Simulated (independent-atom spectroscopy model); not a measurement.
## Photoelectron survey of GeBr₄

Material: GeBr₄, density 3.503 g/cm³ (from a DFT-relaxed cell). Peak areas are calculated for a homogeneous solid (computed cross sections, dipole angular factors, TPP-2M paths, tabulated binding energies of the elements, no chemical shifts). The TPP-2M gap parameter is set to 0, which shortens the paths if the solid is an insulator. Listed are full shells bound by more than 14 eV, with kinetic energy above 150 eV and area above 1 % of the strongest (a doublet is listed only if both partners pass the cuts on binding and kinetic energy, and then whole if its stronger partner passes 1 %); Auger lines and the 2s levels of N, O and F are left out, and shallow levels are bands in real solids.

Conditions: photon energy 1486.7 eV, 54.7° between source and analyser.

```csv
binding energy (eV),assignment,relative intensity
27.0,Br 4s,6.1
29.2,Ge 3d5/2,6.9
29.8,Ge 3d3/2,4.7
69.0,Br 3d5/2,53.8
70.0,Br 3d3/2,37.0
120.8,Ge 3p3/2,18.7
124.9,Ge 3p1/2,9.7
180.1,Ge 3s,9.3
182.0,Br 3p3/2,100.0
189.0,Br 3p1/2,51.6
257.0,Br 3s,44.7
1217.0,Ge 2p3/2,57.3
1248.1,Ge 2p1/2,27.3
```

Task: How do the shares of the listed intensity compare with the atomic fractions?

Result: Br: 68.6 % of the intensity, 80.0 % of the atoms; Ge: 31.4 % of the intensity, 20.0 % of the atoms. Subshell cross sections and mean free paths differ from peak to peak.
